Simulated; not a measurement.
VBiO$_{4}$ in space group I4_1/amd (No. 141; V on 4b, Bi on 4a, O on 16h) under volume change, PBEsol in a plane-wave PAW code, shape and atoms relaxed at each volume.

| V (Å³/atom) | E − E(relaxed) (meV/atom) | P (GPa) | gap on the k-mesh (eV) |
|---|---|---|---|
| 12.955 | 51.9 | 14.34 | 2.01 |
| 13.382 | 21.5 | 8.64 | 2.20 |
| 13.810 | 5.0 | 3.89 | 2.38 |
| 14.237 | 0.0 | 0.00 | 2.54 |
| 14.664 | 4.3 | -3.16 | 2.69 |
| 15.091 | 16.1 | -5.59 | 2.84 |
| 15.518 | 33.5 | -7.38 | 2.97 |

What does a third-order Birch–Murnaghan fit give for V₀, B₀ and B′?

V₀ = 14.24 Å³/atom, B₀ = 114 GPa, B′ = 6.3.

How does the gap respond to pressure near equilibrium?

dE_g/d ln V ≈ 5.3 eV, so dE_g/dP = −(dE_g/d ln V)/B₀ ≈ -46 meV/GPa (for the gap sampled on this mesh).

The first step of the workflow began from a Materials Project structure, measured or hypothetical; the Crystallography Open Database files this formula in space group No. 141, but the cells were not matched. It is not the phase usual at ambient conditions (monoclinic clinobisvanite, space group No. 15). Symmetry was held in the PBEsol relaxation; whether a distortion lowers the energy is not shown. The run is not spin-polarised. No Hubbard U is applied. Scalar-relativistic: spin–orbit coupling is off unless named, which matters more the heavier the elements.

Potentials: the later of the program's two PAW sets.
